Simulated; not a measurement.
**Computed properties of GeMo₂N**

GeMo₂N:
```cif
data_Ge2Mo4N2
_chemical_formula_sum 'Ge2 Mo4 N2'
_space_group_name_H-M_alt 'P63/mmc'
_space_group_IT_number 194
_space_group_name_Hall '-P 6c 2c'
_cell_length_a 3.21179
_cell_length_b 3.21179
_cell_length_c 12.11170
_cell_angle_alpha 90.000
_cell_angle_beta 90.000
_cell_angle_gamma 120.000
loop_
_atom_site_label
_atom_site_type_symbol
_atom_site_symmetry_multiplicity
_atom_site_Wyckoff_symbol
_atom_site_fract_x
_atom_site_fract_y
_atom_site_fract_z
_atom_site_occupancy
Ge1 Ge 2 d 0.66667 0.33333 0.25000 1
Mo1 Mo 4 f 0.33333 0.66667 0.08425 1
N1 N 2 a 0.00000 0.00000 0.00000 1
```

Space group P6_3/mmc (No. 194); conventional cell a = 3.2118 Å, b = 3.2118 Å, c = 12.1117 Å, α = 90.00°, β = 90.00°, γ = 120.00°.

Method: PBE in a plane-wave PAW code. The cell and atoms are relaxed at this level. Other levels are named where they apply.

Cell and energy:

- Volume per atom: 13.53 Å³
- Density: 8.55 g/cm³
- Formation energy from the elements (no fitted shifts): -0.076 eV/atom

Electronic structure:

* **Electronic character**: metallic (no gap)
* **Density of states at the Fermi level**: 0.65 states/eV per atom (mean over ±0.08 eV)
* **Gap with spin–orbit coupling**: none (metallic)

Magnetism:

Magnetic order: non-magnetic (starting moments vanished)

Mechanics:

Bulk modulus (Birch–Murnaghan fit): 197 GPa
Pressure derivative B′: 4.0

The start of the workflow was typed in or built on a structure type; neither database checked (COD, Materials Project) lists it. Its standing as an ambient phase is unchecked. The PBE relaxation kept the symmetry of its start; whether a distortion lowers the energy is not shown. The workflow began spin-polarised and lost its moments. The volume moved by 18 % from the start of the relaxation. The references are the lowest solids computed at this level, not always the standard phases (solids in place of the gases). Scalar-relativistic: spin–orbit coupling is off unless named, which matters more the heavier the elements.

Potentials: the earlier of the program's two PAW sets.
